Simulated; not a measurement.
Rb2ClF as one 4-atom ordering (R-3m) on the rocksalt lattice, relaxed with r2SCAN, was run under altered settings. All numbers are computed, without spin polarisation but where a row says otherwise.

```
CELL_PARAMETERS angstrom
2.14755 1.23989 7.13338
-2.14755 1.23989 7.13338
0.00000 -2.47978 7.13338
ATOMIC_POSITIONS crystal
F 0.00000 0.00000 0.00000
Cl 0.50000 0.50000 0.50000
Rb 0.26339 0.26339 0.26339
Rb 0.73661 0.73661 0.73661
```

The base run's other keys:
```yaml
kpoints:
  mp_grid: { grid: [4, 4, 4] }
hamiltonian:
  xc: hse06
scf:
  occupations: { method: fixed }
  n_extra_bands: 5
```

It takes 13 iterations with 2225 plane waves at 420 eV and 13 k points, and leaves a mean stress of +0.51 GPa. The gap over this mesh is 6.247 eV. It ran on 4 threads of Intel(R) Xeon(R) 6975P-C (Granite Rapids), on a shared host.

Outcomes, with energy and stress as changes against the base:

| setting | outcome | ΔF (meV/atom) | Δ mean stress (GPa) | gap on the mesh (eV) | iterations | wall time |
| --- | --- | --- | --- | --- | --- | --- |
| PBE hybrid, exx coeff 0.4, unscreened | converged | – | -0.4 | 8.283 | 14 | 13 s |
| scf.exx.ecutfock_ratio: 2 | converged | +0.4 | 0.0 | 6.247 | 13 | 13 s |
| PBE hybrid, exx coeff 1.5, omega 0.3 1/Å | refused | – | – | – | – | 0.03 s |
| kpoints.mp_grid.grid: [3, 3, 3] | converged | +0.5 | 0.0 | 6.247 | 13 | 6.3 s |

A dash marks a value that wasn't obtained or can't be compared. Stress is positive in compression. The base took 14 s.

- PBE hybrid, exx coeff 0.4, unscreened. That is 40 % exact exchange, at all ranges, against HSE06's 25 % screened at 0.208 1/Å. The mean stress moves by -0.4 GPa and the gap on the mesh by +2.036 eV (to 8.283). Totals of different functionals aren't comparable.
- PBE hybrid, exx coeff 1.5, omega 0.3 1/Å. The input is refused before any iteration. Error: invalid value for `hamiltonian.xc.exx.coeff`: must be finite and in (0, 1]; got 1.5

Within 1 meV an atom, 0.1 GPa and 0.005 eV of the base stay: scf.exx.ecutfock_ratio: 2; kpoints.mp_grid.grid: [3, 3, 3].

The stress of a hybrid is loosely converged in these runs.

